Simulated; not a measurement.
A decomposition energy, worked out: La3AlCu

These are results of an electronic-structure code, DFT PBE, scalar-relativistic, plane waves, PAW, not measurements. Settings: cutoff 420 eV, Γ-centred meshes spaced at most about 0.3 Å⁻¹, and about 0.25 Å⁻¹ or finer for metals (2π included), Gaussian smearing. No spin polarisation.

The zero of energy is the elements' standard structures at the same level; no fitted shifts are applied.

All energies are static (0 K, no zero-point motion).

A trial structure of La3AlCu (reached from: Ti3TlC type (Pm-3m); relaxed: space group Pm-3m (No. 221), a = 5.516 Å) has a formation energy of 0.157 eV/atom. At its composition the lowest mixture among the elements and 22 reference phases computed alike (known compounds that weren't computed, and may change it: LaCu4) consists of these:

```csv
phase,source,ΔE_f (eV/atom)
La (solid),element,0.000
LaAl (Cmcm),Materials Project,-0.408
LaCu (Pnma),Materials Project,-0.181
```

Question: Write the balanced decomposition and find its energy per atom, per formula unit and per mole of formula units.

Answer: Balancing La, Al and Cu gives La3AlCu → La + LaAl + LaCu. The left side holds 5 atoms, and the products take 1/5 (La), 2/5 (LaAl) and 2/5 (LaCu) of them. The mixture therefore lies at 1/5 × (0.000) + 2/5 × (-0.408) + 2/5 × (-0.181) = -0.236 eV/atom. The reaction energy is -0.236 − (0.157) = -0.393 eV/atom. Times 5 atoms that is -1.965 eV per La3AlCu, and times 96.485 it is -190 kJ per mole of La3AlCu. Decomposition is downhill, so the trial structure is unstable against this mixture.
